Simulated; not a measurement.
## RbEuO2, a known structure type with other elements, at an estimated volume

```
CELL_PARAMETERS angstrom
1.76972 3.06525 0.00000
-1.76972 3.06525 0.00000
0.00000 -2.04350 6.65362
ATOMIC_POSITIONS crystal
O 0.22300 0.22300 0.66900
O 0.77700 0.77700 0.33100
Eu 0.50000 0.50000 0.50000
Rb 0.00000 0.00000 0.00000
```

Level: HSE06, collinear spin; 420 eV; 6×6×6 Γ-centred mesh; cold occupations (width 0.0451 eV); the program, fixed geometry.

Magnetic state (reached from a saved solution, and it need not be the lowest): Eu3 up.

(1) Give the spin moments.

(2) Is there a gap, and of what kind?

(3) What does the stress say?

(4) Describe some of the short contacts.

Origin: a known structure type with other elements, at an estimated volume, so it need not be a known compound. Caveats: the exchange threshold is loose for a stress; the SCF threshold is loose for a stress.

## Answers

(1) Eu3 +6.06 μB of spin moment in Bader basins; net size 6.00 μB a cell.

(2) The gap is 3.34 eV, indirect or between spins (the least direct gap found is 3.68 eV).

(3) The pressure is 1.4 GPa (compression positive), so with the atoms held at these fractions the cell would first expand. The principal stresses -1.3, 2.7, 2.7 GPa differ, so its shape would change too.

(4) O–Eu at 2.33 Å: least valence density 0.44 e/Å³ and ELF 0.16 there. Rb–O at 3.00 Å: least valence density 0.10 e/Å³ and ELF 0.05 there, a closed-shell (ionic or weak) contact. Rb–Rb at 3.54 Å: least valence density 0.04 e/Å³ and ELF 0.01 there, so no covalent bond. Both are smooth PAW fields, read partly inside the augmentation spheres.

Run time: the run behind this (4 atoms in its input) took 2.9 min (wall time) on 2 threads (processor not recorded). The program was a development build.
